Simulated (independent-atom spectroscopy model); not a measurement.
Simulated: angle-resolved photoelectron peak ratio of a uniform film on a substrate, with effective attenuation lengths from TPP-2M inelastic mean free paths (nominal band gaps) corrected for elastic scattering by the single-scattering albedo, Dirac-Hartree-Slater cross sections, magic-angle geometry in the dipole approximation. Angles are from the surface normal. Film CaF₂ (2.92 g/cm³) on GaN (6.15 g/cm³), photon energy 1486.7 eV, peaks F 1s (film) and Ga 2p3/2 (substrate).

Attenuation lengths: 2.16 nm for the film peak in the film, 1.14 nm for the substrate peak in the film and 0.707 nm in the substrate.

**Question.** The model is R = R∞·[1 − exp(−d/(L_f cos θ))]/exp(−d/(L_s cos θ)), with L_f and L_s the lengths of the film and substrate peaks in the film, and R∞ = 0.6457 the ratio of the two bulk signals. How thick is the film?

```csv
emission angle (°),film/substrate ratio
0,1.57
10,1.62
20,1.79
30,2.16
40,2.91
45,3.58
50,4.65
55,6.50
```

**Answer.** d = 1.7 nm. At normal emission 1 − exp(−d/L_f) = 0.545 and exp(−d/L_s) = 0.225, which gives R ≈ 1.57.
